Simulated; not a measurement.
A starting guess for VBiO4:

```xyz
12
Lattice="-2.5542 2.5542 5.5420 2.5542 -2.5542 5.5420 2.5542 2.5542 -5.5420" Properties=species:S:1:pos:R:3 pbc="T T T"
Bi     0.0000     2.5542     2.7710
Bi     0.0000     0.0000     0.0000
V      2.5542     0.0000     2.7710
V      0.0000     0.0000     5.5420
O      3.3240    -1.2332     3.7198
O      1.7844     1.2332     3.7198
O      1.2332     0.7698     6.4908
O      1.3210     1.7844     0.9488
O     -0.7698     1.2332     4.5932
O      3.3240     1.3210    -0.9488
O      1.3210    -0.7698     1.8222
O      3.7874     0.7698     1.8222
```
Starting moments (μB, in the order of the atoms Bi Bi V V O O O O O O O O): 0.0 0.0 2.0 2.0 0.0 0.0 0.0 0.0 0.0 0.0 0.0 0.0.

What pressure and largest force component does r²SCAN (plane waves, PAW) find here?

4.9 GPa and 0.58 eV/Å.

Cell and atoms are relaxed under the start's symmetry. What changes?

The volume grows by 5.4 % and the energy changes by -29 meV/atom; space group I4_1/a. Structure at the end of this first relaxation, on a 7×7×7 k-mesh:
```xyz
12
Lattice="-2.5610 2.5610 5.8100 2.5610 -2.5610 5.8100 2.5610 2.5610 -5.8100" Properties=species:S:1:pos:R:3 pbc="T T T"
Bi     0.0000     2.5610     2.9050
Bi     0.0000     0.0000     0.0000
V      2.5610     0.0000     2.9050
V      0.0000     0.0000     5.8100
O      3.2734    -1.2751     3.8199
O      1.8485     1.2751     3.8199
O      1.2751     0.7125     6.7249
O      1.2859     1.8485     0.9149
O     -0.7125     1.2751     4.8951
O      3.2734     1.2859    -0.9149
O      1.2859    -0.7125     1.9901
O      3.8360     0.7125     1.9901
```

Symmetry was held in the r²SCAN relaxation. The workflow began spin-polarised and lost its moments. No Hubbard U is applied. Scalar-relativistic: spin–orbit coupling is off unless named, which matters more the heavier the elements.

Potentials: the later of the program's two PAW sets.
